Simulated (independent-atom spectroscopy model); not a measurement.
Calculated thin-foil intensities (RBEB ionisation, xraylib yields and rates) for an ideal detector. Only a fixed set of main lines is modelled (Kα, Kβ; from Sc Lℓ, Lη, Lα, Lβ1-4,6,15, Lγ1-3; from Gd Mα and Mβ, which are rough), and Siegbahn partners within 80 eV are merged at their weighted mean. Lines under 0.5 % are left out. Conditions: 120 keV beam, spectrum up to 10 keV.

Task: Every element of the compound shows at least one peak. Which elements are present, and in what ratio?

| energy (keV) | relative intensity |
| --- | --- |
| 0.811 | 1.5 |
| 0.884 | 2.8 |
| 0.907 | 0.98 |
| 0.930 | 24.8 |
| 0.949 | 6.4 |
| 0.957 | 1.2 |
| 0.984 | 0.51 |
| 1.012 | 48.9 |
| 1.023 | 1.3 |
| 1.035 | 19.0 |
| 1.098 | 23.8 |
| 1.107 | 2.5 |
| 1.125 | 10.8 |
| 1.193 | 1.3 |
| 1.204 | 4.5 |
| 1.245 | 1.7 |
| 1.379 | 100.0 |
| 1.419 | 42.7 |
| 1.490 | 5.9 |
| 8.041 | 21.5 |
| 8.631 | 41.3 |
| 8.905 | 2.9 |
| 9.243 | 19.7 |
| 9.572 | 5.7 |

In this model the signal per atom, relative to the largest, is 0.993 for the peak at 0.930, 0.977 for the peak at 1.012, 0.953 for the peak at 1.098, 1.00 for the peak at 1.379.

Result: Zn₂GaCuSe₄. Assignments: 0.811 Cu Lℓ, 0.884 Zn Lℓ, 0.907 Zn Lη, 0.930 Cu Lα1,2, 0.949 Cu Lβ1, 0.957 Ga Lℓ, 0.984 Ga Lη, 1.012 Zn Lα1,2, 1.023 Cu Lβ3,4, 1.035 Zn Lβ1, 1.098 Ga Lα1,2, 1.107 Zn Lβ3,4, 1.125 Ga Lβ1, 1.193 Ga Lβ3,4, 1.204 Se Lℓ, 1.245 Se Lη, 1.379 Se Lα1,2, 1.419 Se Lβ1, 1.490 Se Lβ3,4, 8.041 Cu Kα1,2, 8.631 Zn Kα1,2, 8.905 Cu Kβ1,3, 9.243 Ga Kα1,2, 9.572 Zn Kβ1,3. Intensity over signal per atom gives Cu 24.8/0.993 ≈ 25, Zn 48.9/0.977 ≈ 50, Ga 23.8/0.953 ≈ 25, Se 100.0/1.00 ≈ 100, in the ratio 1 : 2 : 1 : 4.
